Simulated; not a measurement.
Convex hull of Au–S

The calculation used DFT PBE, scalar-relativistic, plane waves, PAW. All cells share a 420 eV cutoff and Γ-centred k meshes spaced at most about 0.3 Å⁻¹ (about 0.25 or finer for metals, 2π included). No spin polarisation.

Energies over the elements count from the elements' standard structures at the same level, with no fitted energy shifts.

These are static total energies at zero pressure. Weakly bound directions are ill-defined at this level, which has no dispersion term (AuS2 Pnnm). Spin–orbit coupling, which can matter for Au, is left out. Kohn–Sham gaps at this level usually fall short of measured ones. In Au3S Pm-3m, Au3S4 Pm-3m an odd number of electrons in the primitive cell allows no gap without spin; a larger cell or a magnetic state could open one. A magnetic state wasn't ruled out in cells without spin, among them Au3S Pm-3m, Au3S4 Pm-3m. The reference form of S is held partly by dispersion forces, which this level lacks.

Database cells and invented structures were relaxed alike (other known phases may be missing); the table has the lowest at each composition. The lowest database cells of Au (-0.003) and S (-0.001) lie slightly below the reference, and the hull starts from those values.

| phase | lowest structure | reached from | V (Å³/atom) | ΔE_f (eV/atom) | above hull (eV/atom) | gap on mesh (eV) |
| --- | --- | --- | --- | --- | --- | --- |
| Au3S | Pm-3m (No. 221) | Cu3Au (L1_2) type (Pm-3m) | 17.9 | 0.329 | 0.401 | 0.00 |
| Au2S | Pn-3m (No. 224) | a cell as deposited in COD | 25.2 | -0.095 | 0.000 | 1.98 |
| AuS | Pnma (No. 62) | GeS type (Pnma) | 20.8 | 0.021 | 0.093 | 0.00 |
| Au3S4 | Pm-3m (No. 221) | W3N4 type (Pm-3m) | 19.5 | 0.345 | 0.406 | 0.00 |
| Au2S3 | Fmm2 (No. 42) | random cell | 26.6 | 0.011 | 0.069 | 0.88 |
| AuS2 | Pnnm (No. 58) | CaCl2 type (Pnnm) | 23.7 | 0.065 | 0.113 | 0.00 |
| AuS3 | P6_3/mmc (No. 194) | Na3As type (P6_3/mmc) | 21.5 | 0.496 | 0.532 | 0.00 |

On the hull of the phases computed: Au2S.

Au2S3 in this cell would release 69 meV/atom by parting into 40.0 % S + 60.0 % Au2S (shares of atoms). AuS in this cell would release 93 meV/atom by parting into 25.0 % S + 75.0 % Au2S (shares of atoms). AuS2 in this cell would release 113 meV/atom by parting into 50.0 % S + 50.0 % Au2S (shares of atoms). Some candidate types were left out of the draw beforehand, so a known form may be missing.
